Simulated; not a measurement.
Ga (body-centred tetragonal, I4/mmm) at seven volumes, plane-wave PAW PBEsol, shape and atoms relaxed at each. One row is withheld.

```csv
V (Å³/atom),P (GPa)
16.132,7.13
16.664,4.34
17.196,1.98
17.728,0.00
18.260,-1.64
18.792,?
19.323,-4.18
```

Task: Fit the shown pressures and predict the withheld one.

Result: P = (3/2)B₀(x^(7/2) − x^(5/2))[1 + (3/4)(B′ − 4)(x − 1)] with x = (V₀/V)^(2/3). Least squares on the six rows gives V₀ = 17.731 Å³/atom, B₀ = 59.9 GPa, B′ = 4.87. At V = 18.792, x = 0.9620 and P = -3.02 GPa. The run itself gave -3.01 GPa.

The workflow started from a Materials Project entry (that database holds measured and hypothetical structures alike); the Crystallography Open Database copy checked does not list it. It is not the phase usual at ambient conditions (space group No. 64). The PBEsol relaxation kept the symmetry of its start; whether a distortion lowers the energy is not shown.

Potentials: the earlier of the program's two PAW sets. The files were generated under PBE; for other functionals the program regenerates the frozen cores, and for LDA and PBEsol the local potential too.
